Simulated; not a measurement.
SiO2 (rutile), relaxed with LDA (plane waves, PAW): a = b = 4.1550 Å, c = 2.6614 Å, α = β = γ = 90.00°.

| Quantity | Result |
|---|---|
| gap (eV) | 5.81 |
| ΔH_f (eV/atom) | -2.93 |
| B₀ by P(V) fit (GPa) | 302 |
| K_Hill (GPa) | 313 |
| G_Hill (GPa) | 221 |
| ε∞ | 3.43 |
| electron conductivity mass (mₑ) | 0.47 |
| Θ_D (K) | 1190 |

Q: The same phase is relaxed and computed with PBEsol in the same code. What are the cell and these values now?

A: a = 4.195 Å, b = 4.195 Å, c = 2.678 Å, α = 90.00°, β = 90.00°, γ = 90.00°.

- gap (eV) = 5.35
- ΔH_f (eV/atom) = -2.74
- B₀ by P(V) fit (GPa) = 278
- K_Hill (GPa) = 291
- G_Hill (GPa) = 209
- ε∞ = 3.49
- electron conductivity mass (mₑ) = 0.43
- Θ_D (K) = 1160

Not the usual ambient phase: SiO2, rutile. All cells were relaxed under the symmetry of their starts (and spin orders); stability against distortions was not tested throughout.

Potentials: the later of the program's two PAW sets.

The program is a plane-wave DFT code.

Formation energies count from the lowest solids of the elements computed at the same level, not from gases.
